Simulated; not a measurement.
## ThTe (wurtzite structure)

Computed with an electronic-structure code (plane waves, PAW, 420 eV cutoff): PBEsol, scalar-relativistic, no spin polarisation, Γ-centred 10×10×4 mesh, 0.05 eV Gaussian smearing; PAW files: the program's generated set soft_2.

```
Th Te
1.0
     4.01918    0.00000    0.00000
    -2.00959    3.48071    0.00000
     0.00000    0.00000   10.54904
Th Te
2 2
Direct
  0.66667 0.33333 0.96057
  0.33333 0.66667 0.46057
  0.66667 0.33333 0.66463
  0.33333 0.66667 0.16463
```

The start was a prototype's sites filled with these elements. The Crystallography Open Database lists the compound in space group Pm-3m, so this is a trial structure.

At this volume the pressure is -3.3 GPa, so the search was stopped short, and this level's equilibrium lies at a smaller volume.

The cell has space group P6_3mc (read at 0.01 Å). In it the stress is -3.31, -3.31, -3.24, 0.00, 0.00, 0.00 GPa and the largest force component 0.006 eV/Å. Each change below starts from this cell, without further relaxation. Stress is in GPa, positive in compression, in the order xx, yy, zz, yz, xz, xy; energies are counted from the cell above and are free energies with the smearing's entropy, which match forces and stress in a metal.

One atom was moved along a Cartesian axis, and these forces appeared. Which atom, and about how far?
| atom | Fx (eV/Å) | Fy | Fz |
| --- | --- | --- | --- |
| Th1 | 0.000 | 0.000 | 0.063 |
| Th2 | 0.000 | 0.000 | 0.109 |
| Te3 | 0.000 | 0.000 | -0.182 |
| Te4 | 0.000 | 0.000 | 0.010 |

Atom 3 (Te) is moved by 0.02 Å along z; the energy changes by 1.9 meV per cell.

Scalar-relativistic only: spin–orbit splittings of the heavy atoms' levels are missing.

Of two timed runs behind this (PBEsol single point; inputs of 4 atoms), the shorter took 6.2 s of wall time and the longer 24 s, on 4 threads (processor not recorded). The program was a development build.
